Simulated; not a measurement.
BeSnN2:
```xyz
4
Lattice="1.5082 0.8708 4.7535 -1.5082 0.8708 4.7535 0.0000 -1.7415 4.7535" Properties=species:S:1:pos:R:3 pbc="T T T"
Be     0.0000     0.0000     0.0000
Sn     0.0000     0.0000     7.1303
N      0.0000     0.0000    10.5980
N      0.0000     0.0000     3.6627
```

Relaxed with LDA. Special points in fractions of this cell's reciprocal vectors: Γ (0.000, 0.000, 0.000); T (0.500, 0.500, 0.500); H2 (0.811, 0.189, 0.500); H0 (0.500, -0.189, 0.189); L (0.500, 0.000, 0.000); S0 (0.345, -0.345, 0.000); S2 (0.655, 0.000, 0.345); F (0.500, 0.000, 0.500).

Q: List the band energies nearest the valence-band maximum at these points for DFT-LDA with PAW potentials.

A: In eV from the valence-band maximum; about four levels below and three above (degenerate sets whole), none deeper than 8.9 eV; points with the same levels are listed once.

| k | below | above |
|---|---|---|
| Γ | -0.84 -0.84 -0.54 -0.54 -0.32 | 2.49 3.67 7.53 7.53 |
| T | -1.07 -1.07 -0.41 -0.41 | 4.03 4.84 8.66 |
| H2 | -4.95 -4.51 -1.92 -1.87 | 3.72 5.67 7.16 |
| L | -3.77 -3.21 -2.47 -1.95 | 3.16 5.44 7.28 |
| S0 | -5.74 -4.21 -2.26 -1.70 | 3.80 6.23 6.74 |
| F | -3.51 -3.00 -0.36 -0.14 | 1.71 3.82 7.39 |

Space group R-3m. The start of the workflow was typed in or built on a structure type; neither database checked (COD, Materials Project) lists it. Whether it is the stable phase at ambient conditions was not checked. The cell was relaxed with LDA under the symmetry of its start. At this level the phase is dynamically unstable (imaginary phonons). Scalar-relativistic: spin–orbit coupling is off unless named, which matters more the heavier the elements.

Potentials: the earlier of the program's two PAW sets. The files were generated under PBE; for other functionals the program regenerates the frozen cores, and for LDA and PBEsol the local potential too.
